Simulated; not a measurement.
## Fields on a plane of AlOs (CsCl type)

```
CELL_PARAMETERS angstrom
      2.97296     0.00000     0.00000
      0.00000     2.97296     0.00000
      0.00000     0.00000     2.97296
ATOMIC_POSITIONS crystal
  Al 0.00000 0.00000 0.00000
  Os 0.50000 0.50000 0.50000
```

The slice is a {100} plane (indices of the conventional cell) through the point (0.000, 0.000, 0.000) (fractional), spanned by u = [100] and v = [010] in vectors of this cell: u (2.97 Å) and v (2.97 Å, at 90° to u). It covers one period; positions are fractions (u, v).

Atoms on it: Al at (0.00, 0.00).

Calculation: LDA (plane waves to 420 eV, PAW, scalar-relativistic). k mesh 16×16×16. These are valence fields of a PAW run, semicore shells included where kept as valence: close to a nucleus they are smooth pseudo fields. AlOs is run without spin polarisation. AlOs was relaxed with its symmetry unable to fall. Spin-orbit coupling is left out, though Os is heavy. This structure of AlOs comes from the Materials Project and wasn't matched to a measured cell, so whether it has been observed is unchecked.

```
|xxxxxxxx  --**####******####**--  xxxxxx|
|xxxxxx  ::++########**########++::  xxxx|
|xxxx  ..==##%%%%%%######%%%%%%##==..  xx|
|    ::==##@@@@@@%%######%%@@@@@@##==::  |
|::--++##@@@@@@@@%%%%##%%%%@@@@@@@@##++--|
|++**##%%@@@@@@@@%%%%%%%%%%@@@@@@@@%%##**|
|**####%%@@@@@@%%%%%%%%%%%%%%@@@@@@%%####|
|**####%%%%%%%%%%%%%%%%%%%%%%%%%%%%%%####|
|****######%%%%%%%%%%%%%%%%%%%%%%######**|
|******######%%%%%%%%%%%%%%%%%%######****|
|****######%%%%%%%%%%%%%%%%%%%%%%######**|
|**####%%%%%%%%%%%%%%%%%%%%%%%%%%%%%%####|
|**####%%@@@@@@%%%%%%%%%%%%%%@@@@@@%%####|
|++**##%%@@@@@@@@%%%%%%%%%%@@@@@@@@%%##**|
|::--++##@@@@@@@@%%%%##%%%%@@@@@@@@##++--|
|    ::==##@@@@@@%%######%%@@@@@@##==::  |
|xxxx  ..==##%%%%%%######%%%%%%##==..  xx|
|xxxxxx  ::++########**########++::  xxxx|
|xxxxxxxx  --**####******####**--  xxxxxx|
|xxxxxxxx  ::++**************++::  xxxxxx|
```
Scale: ten equal steps from 0.03 (start of ' ') to 0.50 (end of '@'), in the order ' .:-=+*#%@'. Values: electron localisation function (ELF). The map has 20 points along u (two characters each, u = 0 at the left) and 20 along v (v = 0 in the bottom row). Points within 0.5 Å of a nucleus are blanked (x), as the pseudised field means little there.

```
|xxxxxxxxxxxxxx  ++%%@@%%++  xxxxxxxxxxxx|
|xxxxxxxxxxxxxx..**%%@@%%**..xxxxxxxxxxxx|
|xxxxxxxxxxxxxx--##@@@@@@##--xxxxxxxxxxxx|
|xxxxxxxxxxxx..++%%@@@@@@%%++..xxxxxxxxxx|
|xxxxxxxxxx  ==##%%@@@@@@%%##==  xxxxxxxx|
|xxxxxxxx..==**%%@@@@@@@@@@%%**==..xxxxxx|
|    ..--++##%%%%@@@@@@@@@@%%%%##++--..  |
|++++**##%%%%@@@@@@%%%%%%@@@@@@%%%%##**++|
|%%%%%%@@@@@@@@@@%%%%%%%%%%@@@@@@@@@@%%%%|
|@@@@@@@@@@@@@@@@%%%%%%%%%%@@@@@@@@@@@@@@|
|%%%%%%@@@@@@@@@@%%%%%%%%%%@@@@@@@@@@%%%%|
|++++**##%%%%@@@@@@%%%%%%@@@@@@%%%%##**++|
|    ..--++##%%%%@@@@@@@@@@%%%%##++--..  |
|xxxxxxxx..==**%%@@@@@@@@@@%%**==..xxxxxx|
|xxxxxxxxxx  ==##%%@@@@@@%%##==  xxxxxxxx|
|xxxxxxxxxxxx..++%%@@@@@@%%++..xxxxxxxxxx|
|xxxxxxxxxxxxxx--##@@@@@@##--xxxxxxxxxxxx|
|xxxxxxxxxxxxxx..**%%@@%%**..xxxxxxxxxxxx|
|xxxxxxxxxxxxxx  ++%%@@%%++  xxxxxxxxxxxx|
|xxxxxxxxxxxxxx  ++%%@@%%++  xxxxxxxxxxxx|
```
Scale: ten equal steps from 3.95 (start of ' ') to 10.43 (end of '@'), in the order ' .:-=+*#%@'. Values: electrostatic potential energy of an electron, from the cell's mean, in eV. The map has 20 points along u (two characters each, u = 0 at the left) and 20 along v (v = 0 in the bottom row). Points within 1 Å of a nucleus are blanked (x), as the pseudised field means little there. The zero, the cell's mean, hangs on the PAW cores.
